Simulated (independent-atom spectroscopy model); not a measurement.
X-ray reflectivity of TiO₂ / MoS₂ / Co / ZnO / GaAs

Simulated: specular X-ray reflectivity by Parratt recursion with Névot-Croce roughness and Henke factors; no beam divergence or background; θ is the grazing angle of incidence, not 2θ. Photon energy 8047.8 eV; layers from the top.

| layer | density (g/cm³) | thickness (nm) | roughness of its top (nm) |
| --- | --- | --- | --- |
| TiO₂ | 4.01 | 5.34 | 0.87 |
| MoS₂ | 4.51 | 21.9 | 0.69 |
| Co | 8.2 | 10.5 | 0.22 |
| ZnO | 5.04 | 5.5 | 0.9 |
| GaAs | 5.32 | substrate | 0.64 |

(θ (°), log₁₀ R): (0.070, -0.01), (0.090, -0.01), (0.110, -0.02), (0.130, -0.02), (0.150, -0.03), (0.170, -0.03), (0.190, -0.04), (0.210, -0.05), (0.230, -0.06), (0.250, -0.07), (0.270, -0.10), (0.290, -0.17), (0.310, -0.46), (0.330, -1.34), (0.350, -0.52), (0.370, -0.67), (0.390, -1.37), (0.410, -1.37), (0.430, -1.03), (0.450, -1.11), (0.470, -1.52), (0.490, -2.54), (0.510, -2.61), (0.530, -2.13), (0.550, -2.12), (0.570, -2.22), (0.590, -2.25), (0.610, -2.34), (0.630, -2.70), (0.650, -3.96), (0.670, -2.95), (0.690, -2.39), (0.710, -2.22), (0.730, -2.28), (0.750, -2.57), (0.770, -3.21), (0.790, -3.86), (0.810, -3.08), (0.830, -2.82), (0.850, -2.81), (0.870, -2.95), (0.890, -3.23), (0.910, -3.59), (0.930, -4.07), (0.950, -4.96), (0.970, -4.29), (0.990, -3.64), (1.010, -3.34), (1.030, -3.24), (1.050, -3.30), (1.070, -3.53), (1.090, -3.94), (1.110, -4.12), (1.130, -3.78), (1.150, -3.56), (1.170, -3.52), (1.190, -3.62), (1.210, -3.88), (1.230, -4.29), (1.250, -4.69)

The reflectivity stays below one half from 0.31° on. Away from its ends the grid shows 7 minima deeper than 0.02 in log₁₀ R, and log₁₀ R is -4.7 at 1.25°.
